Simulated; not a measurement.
A distorted cell of RbCl (rock salt):

```
RbCl
1.0
    0.00000     3.23173     3.23173
    3.23173     0.00000     3.23173
    3.23173     3.23173     0.00000
Cl Rb
1 1
Cartesian
  0.00000   0.00000   0.00000
  3.23173   3.23173   3.23173
```

Level of theory: r2SCAN (plane waves to 500 eV, PAW, scalar-relativistic). k mesh 9×9×9 (Γ-centred), Fermi-Dirac smearing 0.05 eV. E stands for the smeared free energy. Compression counts positive. RbCl was relaxed with its symmetry unable to fall.

Task: Give the stress tensor in GPa and the pressure.

Result: 
```
   1.38     0.00     0.00
   0.00     1.38     0.00
   0.00     0.00     1.38
```
The pressure, a third of the trace, is 1.38 GPa.

Task: It is the relaxed cell scaled evenly to V/V₀ = 0.933, atoms relaxed where free. What is its energy relative to the relaxed cell?

Result: 9.8 meV/atom.

(A scan under strain: stresses follow from slopes of the energy per volume, elastic moduli from its curvatures.)
